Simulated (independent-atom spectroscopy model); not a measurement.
**X-ray reflectivity of SnO₂ / Co / Nb₂O₅ / Si**

Model calculation of the specular X-ray reflectivity by Parratt recursion with Névot-Croce roughness and Henke factors; no beam divergence or background; θ is the grazing angle of incidence, not 2θ. Photon energy 8047.8 eV; layers from the top.

```
layer  density (g/cm³)  thickness (nm)  roughness of its top (nm)
 SnO₂             6.68            19.5                        0.7
   Co             8.62            4.39                       0.72
Nb₂O₅             4.45            48.8                       0.73
   Si             2.33       substrate                       0.22
```

(θ (°), log₁₀ R): (0.060, -0.01), (0.070, -0.02), (0.080, -0.02), (0.090, -0.02), (0.100, -0.02), (0.110, -0.02), (0.120, -0.03), (0.130, -0.03), (0.140, -0.03), (0.150, -0.04), (0.160, -0.04), (0.170, -0.04), (0.180, -0.04), (0.190, -0.05), (0.200, -0.05), (0.210, -0.06), (0.220, -0.06), (0.230, -0.06), (0.240, -0.07), (0.250, -0.08), (0.260, -0.08), (0.270, -0.09), (0.280, -0.10), (0.290, -0.11), (0.300, -0.12), (0.310, -0.14), (0.320, -0.16), (0.330, -0.19), (0.340, -0.23), (0.350, -0.29), (0.360, -0.40), (0.370, -0.57), (0.380, -0.79), (0.390, -1.12), (0.400, -1.34), (0.410, -1.10), (0.420, -0.97), (0.430, -0.97), (0.440, -0.99), (0.450, -0.98)

The reflectivity stays below one half from 0.36° on. Away from its ends the grid shows 1 minimum deeper than 0.02 in log₁₀ R, and log₁₀ R is -1.0 at 0.45°.
